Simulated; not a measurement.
## Property card for two-dimensional Mg

Mg:
```xyz
4
Lattice="5.8445 0.0000 0.0000 0.0000 5.8445 0.0000 0.0000 0.0000 26.0000" Properties=species:S:1:pos:R:3 pbc="T T F"
Mg     1.0662     3.9884    13.0000
Mg     4.7783     1.8560    13.0000
Mg     1.8560     1.0662    13.0000
Mg     3.9884     4.7783    13.0000
```
The layer is periodic in x and y and isolated along z.

Method: the unnamed program at the PBE level (PAW). Lattice and atoms are relaxed at this level; other levels are named.

**Structure**

| Quantity | Value |
|---|---|
| In-plane lattice | a = 5.844 Å |
| Distance between the outermost nuclei | 0.00 Å |

**Electronic structure**

| Item | Value |
|---|---|
| Electronic character | metallic |
| Work function | 3.52 eV |

Space group P4/mbm. The layer was typed in or built on a layer type; whether it exists free-standing was not checked. It is flat by the symmetry kept. Symmetry was held in the PBE relaxation; its stability against distortions is not shown here.

Potentials: the later of the program's two PAW sets.
